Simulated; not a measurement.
HfO$_{2}$ (fluorite), relaxed with r²SCAN (plane waves, PAW): a = 5.058 Å, b = 5.058 Å, c = 5.058 Å, α = 90.00°, β = 90.00°, γ = 90.00°.

| Property | Value |
|---|---|
| gap (eV) | 4.30 |
| ΔH_f (eV/atom) | -3.69 |
| B₀ by P(V) fit (GPa) | 271 |
| electron conductivity mass (mₑ) | 0.86 |

The same phase is relaxed and computed with LDA in the same code. What are the cell and these values now?

a = 5.001 Å, b = 5.001 Å, c = 5.001 Å, α = 90.00°, β = 90.00°, γ = 90.00°.

- gap (eV): 3.66
- ΔH_f (eV/atom): -3.61
- B₀ by P(V) fit (GPa): 282
- electron conductivity mass (mₑ): 0.78

Not the usual ambient phase: HfO2, fluorite. Unstable at this level: HfO2, fluorite with LDA. All cells were relaxed under the symmetry of their starts (and spin orders); stability against distortions was not tested throughout. Rows with no word on spin ran without spin polarisation. Spin–orbit coupling is left out wherever it is not named.

Potentials: the later of the program's two PAW sets.

The program is a plane-wave DFT code.

Formation energies count from the lowest solids of the elements computed at the same level, not from gases.
